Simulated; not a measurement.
Relaxation: YRu2

Run with:

```bash
dft run input.yaml --threads 2 --pin off --max-ram 3584MiB --backend cpu --events-out ev --progress --plain --runs-dir out
```

Input:

```yaml
crystal:
  lattice:
    - [2.287148, 3.961455, 0.0]
    - [-2.287148, 3.961455, 0.0]
    - [0.0, 0.0, 5.779879]
  atoms:
    - { symbol: Ru, position: [0.0, 0.0, 0.0] }
    - { symbol: Ru, position: [0.0, 0.0, 0.5] }
    - { symbol: "Y", position: [0.3333, 0.3334, 0.25] }
    - { symbol: "Y", position: [0.6666, 0.6667, 0.75] }
    - { symbol: Ru, position: [0.3333, 0.3334, 0.75] }
    - { symbol: Ru, position: [0.6666, 0.6667, 0.25] }
  symmetry: { tolerance: 0.0003 }
kpoints:
  mp_grid: { grid: [7, 7, 5], shift: [0, 0, 0] }
magnetization:
  spin_polarized: false
scf:
  occupations: { method: methfessel_paxton, width: 0.0227 }
  lower_state_search: "off"
hamiltonian:
  pseudopotentials: { kind: paw }
  xc: r2scan
basis:
  ecutwfc: 500
  fft_grid_basis: typed
relax:
  max_steps: 60
  cell: { p_target: 0.0 }
  f_tol: 0.03
output:
  forces: true
  stress: true
  eigenvalues: true
  bader: true
  populations: true
  elf: true
  write_potential: true
  volumetric_format: npy
  dos:
    e_range: [-12, 8]
    de: 0.05
    projected: { site_lists: { Ru: [Ru], "Y": ["Y"] } }
  write_density: true
checkpoint:
  read: saved_state
```

Origin of the cell: a known structure type with other elements, at an estimated volume, so it need not be a known compound.

The saved state is a converged single point of the same cell.

Steps («new basis» is an SCF on plane waves selected anew at the same cell):

```json
{"step": "1", "ΔF (meV/atom)": "0.0", "max force component (eV/Å)": "0.000", "P (GPa)": "-1.73", "volume (Å³)": "104.74", "SCF iterations": "8", "step was": "accepted"}
{"step": "2", "ΔF (meV/atom)": "3.8", "max force component (eV/Å)": "0.000", "P (GPa)": "4.84", "volume (Å³)": "100.70", "SCF iterations": "8", "step was": "rejected"}
{"step": "3", "ΔF (meV/atom)": "-3.5", "max force component (eV/Å)": "0.000", "P (GPa)": "0.29", "volume (Å³)": "103.36", "SCF iterations": "11", "step was": "accepted"}
{"step": "4", "ΔF (meV/atom)": "-3.6", "max force component (eV/Å)": "0.000", "P (GPa)": "0.08", "volume (Å³)": "103.51", "SCF iterations": "6", "step was": "accepted"}
{"step": "5", "ΔF (meV/atom)": "-3.6", "max force component (eV/Å)": "0.000", "P (GPa)": "-0.01", "volume (Å³)": "103.59", "SCF iterations": "7", "step was": "accepted"}
{"step": "6", "ΔF (meV/atom)": "-3.6", "max force component (eV/Å)": "0.000", "P (GPa)": "0.00", "volume (Å³)": "103.61", "SCF iterations": "8", "step was": "accepted"}
{"step": "7", "ΔF (meV/atom)": "-3.5", "max force component (eV/Å)": "0.000", "P (GPa)": "-0.01", "volume (Å³)": "103.61", "SCF iterations": "7", "step was": "new basis"}
```

The starting structure.

Space group P6_3/mmc (No. 194); the run's cell has a = 4.574 Å, b = 4.574 Å, c = 5.780 Å, α = 90.00°, β = 90.00°, γ = 60.00°. Shortest distances: Ru–Y 2.64 Å, Ru–Ru 2.89 Å.

The relaxed structure.

Space group P6_3/mmc (No. 194); the run's cell has a = 4.594 Å, b = 4.594 Å, c = 5.668 Å, α = 90.00°, β = 90.00°, γ = 60.00°. Shortest distances: Ru–Y 2.65 Å, Ru–Ru 2.83 Å.

```yaml
crystal:
  lattice:
    - [2.29706, 3.97862, 0.00000]
    - [-2.29706, 3.97862, 0.00000]
    - [0.00000, 0.00000, 5.66849]
  atoms:
    - { symbol: Ru, position: [0.00000, 0.00000, 0.00000] }
    - { symbol: Ru, position: [0.00000, 0.00000, 0.50000] }
    - { symbol: Y, position: [0.33333, 0.33333, 0.25000] }
    - { symbol: Y, position: [0.66667, 0.66667, 0.75000] }
    - { symbol: Ru, position: [0.33333, 0.33333, 0.75000] }
    - { symbol: Ru, position: [0.66667, 0.66667, 0.25000] }
```

```yaml
Free_energy_lowered_by: 3.5 meV/atom
Volume_change: -1.08 %
Final_pressure: -0.01 GPa
Relaxation_steps_listed: 7
```

Caveats: no moments, though an odd count or open d shells may carry them; the relaxation held the start's symmetry, so the end may be a saddle point.

The run took 97 s on 2 threads of Arm Neoverse V1, with other jobs on the host, peak memory 0.71 GiB, from a saved density.
